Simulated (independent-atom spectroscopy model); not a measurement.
## Microprobe k-ratios of Yb₄Mg₃H₁₄

Material: Yb₄Mg₃H₁₄, density 5.733 g/cm³ (from a DFT-relaxed cell). Simulated microprobe data: single-scattering Monte Carlo (8000 tracks, Dirac elastic cross sections, Joy-Luo stopping), k-ratios against notional pure-element standards, absorption on the way out, no fluorescence or Coster-Kronig feeding. H to Be give no line.

Input settings:

```yaml
task: "epma"
elements: ["Yb", "Mg", "H"]
counts: [4, 3, 14]
density: 5.733   # g/cm^3
beam_energy: 15.0   # keV
take_off_angle: 52.5   # deg
```

Beam 15 keV at normal incidence, take-off angle 52.5°.

```
 line  mass share (%)  k-ratio  k / mass fraction  escaping fraction  mean depth (nm)
Yb Lα            88.8    0.798               0.90               0.98              200
Mg Kα             9.4   0.0950               1.01               0.71              290
```

Run: 0.57 s of CPU time on 1 thread of Intel(R) Xeon(R) Processor @ 2.60GHz (shared host), peak memory 0.87 GiB. The time includes the standards where they had not yet been cached.
